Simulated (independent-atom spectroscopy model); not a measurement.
Ion backscattering of Ca₃P₂O₈

Material: Ca₃P₂O₈, density 3.469 g/cm³ (from a cell in the Crystallography Open Database). Simulated ion backscattering from a thin film (Rutherford cross sections with L'Ecuyer screening, mean atomic weights, no energy loss or resonances); ideal resolution, and atoms about as light as the ion give no peak.

Conditions: 2.3 MeV ⁴He ions, scattering angle 150°.

```csv
energy (keV),assignment,relative intensity,kinematic factor,cross section (b/sr)
885,O,38.8,0.3848,0.0643
1416,P,37.1,0.6156,0.246
1582,Ca,100.0,0.6879,0.441
```
